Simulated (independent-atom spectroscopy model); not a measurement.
# X-ray reflectivity of CdTe / Pt / SiC

Simulated: specular X-ray reflectivity by Parratt recursion with Névot-Croce roughness and Henke factors; no beam divergence or background; θ is the grazing angle of incidence, not 2θ. Photon energy 8047.8 eV; layers from the top.

| layer | density (g/cm³) | thickness (nm) | roughness of its top (nm) |
| --- | --- | --- | --- |
| CdTe | 5.42 | 11.1 | 0.96 |
| Pt | 18.58 | 2.42 | 0.81 |
| SiC | 3.21 | substrate | 0.64 |

(θ (°), log₁₀ R): (0.100, -0.03), (0.150, -0.06), (0.200, -0.08), (0.250, -0.12), (0.300, -0.22), (0.350, -0.45), (0.400, -1.04), (0.450, -1.29), (0.500, -0.98), (0.550, -0.96), (0.600, -1.12), (0.650, -1.39), (0.700, -1.66), (0.750, -1.73), (0.800, -1.70), (0.850, -1.74), (0.900, -1.86), (0.950, -2.07), (1.000, -2.31), (1.050, -2.49), (1.100, -2.56), (1.150, -2.61), (1.200, -2.72), (1.250, -2.90), (1.300, -3.14), (1.350, -3.39), (1.400, -3.58), (1.450, -3.68), (1.500, -3.78), (1.550, -3.96), (1.600, -4.21), (1.650, -4.52), (1.700, -4.78), (1.750, -4.90), (1.800, -4.96), (1.850, -5.08), (1.900, -5.25), (1.950, -5.42), (2.000, -5.49), (2.050, -5.49)

The reflectivity stays below one half from 0.35° on. Away from its ends the grid shows 2 minima deeper than 0.02 in log₁₀ R, and log₁₀ R is -5.5 at 2.05°.
